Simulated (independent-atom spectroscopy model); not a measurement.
# Si₂Ni₆B: electron backscattering and penetration

Material: Si₂Ni₆B, density 7.448 g/cm³ (from a cell in the Crystallography Open Database). Simulated by single-scattering Monte Carlo in a thick homogeneous target (6000 tracks per energy, so values carry statistical noise): Dirac partial-wave elastic cross sections of free atoms and continuous slowing down by the Joy-Luo formula, without straggling or secondary electrons. Tracks are followed down to 3 % of the beam energy or 100 eV, whichever is larger.

Beam tilt 60° from the normal.

| beam (keV) | backscatter coefficient | mean exit energy / beam energy | depth holding 99 % of tracks (nm) | median deposition depth (nm) | radius holding 90 % of exits (nm) |
| --- | --- | --- | --- | --- | --- |
| 2 | 0.46 | 0.73 | 27 | 6.2 | 17 |
| 15 | 0.48 | 0.77 | 650 | 170 | 420 |
| 30 | 0.48 | 0.77 | 2100 | 580 | 1400 |

Run: 1.1 s of CPU time on 1 thread of Intel(R) Xeon(R) Processor @ 2.60GHz (shared host), peak memory 0.87 GiB.
